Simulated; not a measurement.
Relaxed candidate structures of Hf₃N₄:

A. P2/m (No. 10), mP7; a = 3.3184 Å, b = 5.0498 Å, c = 5.2815 Å, α = 90.00°, β = 96.57°, γ = 90.00°; Hf 2n (0.421, 0.500, 0.239); Hf 1c (0.000, 0.000, 0.500); N 4o (0.079, 0.237, 0.886)

B. I422 (No. 97), tI14; a = 5.579 Å, b = 5.579 Å, c = 5.567 Å, α = 90.00°, β = 90.00°, γ = 90.00°; Hf 4c (0.000, 0.500, 0.000); Hf 2a (0.000, 0.000, 0.000); N 8j (0.300, 0.200, 0.250)

C. P-3m1 (No. 164), hP7; a = 5.337 Å, b = 5.337 Å, c = 3.865 Å, α = 90.00°, β = 90.00°, γ = 120.00°; Hf 2d (0.667, 0.333, 0.325); Hf 1a (0.000, 0.000, 0.000); N 3e (0.000, 0.500, 0.000); N 1b (0.000, 0.000, 0.500)

D. P6₃/m (No. 176), hP14; a = b = 8.640 Å, c = 3.549 Å, α = β = 90.00°, γ = 120.00°; Hf 6h (0.149, 0.406, 0.250); N 6h (0.326, 0.316, 0.250); N 2c (0.333, 0.667, 0.250)

Problem. Put the candidates in order of energy per atom, lowest first, for PBEsol (plane waves to 420 eV, PAW, scalar-relativistic).

Solution. D (reference), C (+0.72 eV/atom), B (+0.81 eV/atom), A (+1.11 eV/atom)

Problem. Give each candidate's band gap.

Solution. No gap: A, B, C. D: 2.44 eV (no spin-orbit coupling).

The lowest structure calculated, I-43d, cI28, is not among these; it lies 0.17 eV/atom below the lowest of them. Probably no minimum, since a slightly shaken restart fell lower: P-3m1, hP7 (by 0.73 eV/atom, to Amm2). Each run could gain symmetry but not lose that of its start, so entries can be saddle points. All of these are generated cells (placed on structure types, drawn at random, substituted or restacked) that were not matched to a known phase here. Static energies at zero pressure. The runs use different k-meshes, so differences are rounded accordingly. No spin polarisation in the result. Gaps of cells over 8 atoms come from the SCF mesh and high-symmetry points alone.
